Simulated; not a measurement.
One crystal and one scan (energy over volume and axial ratio) at two levels, PBE (plane waves to 420 eV, PAW, scalar-relativistic) and r2SCAN (plane waves to 500 eV, PAW, scalar-relativistic), each from its own relaxed cell and on its own mesh. The cell shown is that of PBE.

SrIr2 (cubic Laves, MgCu2 type)

```
SrIr2
1.0
    0.00000     3.87294     3.87294
    3.87294     0.00000     3.87294
    3.87294     3.87294     0.00000
Sr Ir
2 4
Direct
  0.75000   0.75000   0.75000
  0.50000   0.50000   0.50000
  0.12500   0.62500   0.12500
  0.12500   0.12500   0.12500
  0.62500   0.12500   0.12500
  0.12500   0.12500   0.62500
```

The relaxed cell is deformed in two ways at once: its volume V is scaled, and at that volume it is stretched along z (the c axis of the conventional cell) so that c/a changes. Fractional atomic positions are held.

E stands for the smeared free energy. Spin-orbit coupling is left out, though Ir is heavy. SrIr2 is run without spin polarisation. SrIr2 was relaxed with its symmetry unable to fall. With partly filled bands, the response to shear is sensitive to the k mesh, so small differences along c/a are uncertain. Percentages come from the unrounded values. Both scans cover V/V₀ from 0.960 to 1.040 and (c/a)/(c/a)₀ from 0.920 to 1.080.

Results of PBE:

* **Lattice constant a (Å)**: 7.746
* **Shear modulus C′ = (C11 − C12)/2 (fit, atoms clamped) (GPa)**: 45

### Question
What does r2SCAN give for the same quantities?

### Answer
```json
[
 {"quantity": "Lattice constant a (Å)", "r2SCAN": "7.697", "PBE − r2SCAN": "+0.049 (+0.6 %)"},
 {"quantity": "Shear modulus C′ = (C11 − C12)/2 (fit, atoms clamped) (GPa)", "r2SCAN": "48", "PBE − r2SCAN": "-3 (-5 %)"}
]
```

PBE gives the higher value for: lattice constant a. PBE gives the lower value for: shear modulus C′.

(Under strain, the slope of the energy per volume gives the stress and its curvature an elastic modulus.)
